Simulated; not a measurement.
An input:

Input:
```yaml
crystal:
  lattice:
    - [4.3661999489, 0.0, 0.0]
    - [-2.1830999745, 3.7812400738, 0.0]
    - [0.0, 0.0, 4.9536]
  atoms:
    - { symbol: Se, position: [0.2254, 0.0, 0.8333333333] }
    - { symbol: Se, position: [0.0, 0.2254, 0.1666666667] }
    - { symbol: Se, position: [0.7746, 0.7746, 0.5] }
kpoints:
  mp_grid: { grid: [6, 6, 5] }
hamiltonian:
  xc: r2scan
  pseudopotentials: { kind: paw }
scf:
  occupations: { method: gaussian, width: 0.05 }
relax:
  f_tol: 0.02
  max_steps: 150
  cell: {}
output: { eigenvalues: true }
```

### Question
How many symmetry operations and irreducible k-points will the run report?

### Answer
6 operations, 27 of 180 k-points.

### Question
With a cutoff of 500 eV, how many plane waves at Γ in the starting cell?

### Answer
2017.

It took roughly 106 core-seconds on shared server cores.

Space group P3_121 (trigonal Se type). The cell was relaxed with r²SCAN under the symmetry of its start. A crystal of weakly bound chains computed without a dispersion correction: the cell and the soft elastic constants depend strongly on that.

Potentials: the later of the program's two PAW sets.

The program is a plane-wave DFT code.
